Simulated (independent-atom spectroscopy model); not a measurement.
## Neutron scattering length density of BBr₃

Material: BBr₃, density 3.394 g/cm³ (from a cell in the Crystallography Open Database). Calculated from tabulated bound coherent scattering lengths (real part) and cross sections, with absorption scaled as 1/v; nuclear scattering only.

Wavelength 10 Å.

* Scattering length density: 2.09 × 10⁻⁶ Å⁻²
* Absorption coefficient: 35.7 cm⁻¹
* Incoherent coefficient: 0.0163 cm⁻¹
* N × coherent cross section (no crystal structure): 0.171 cm⁻¹
* 1/e length, absorption and incoherent: 0.280 mm
* X-ray scattering length density at Cu Kα (rₑNΣf₁, Henke): 24.8 × 10⁻⁶ Å⁻²
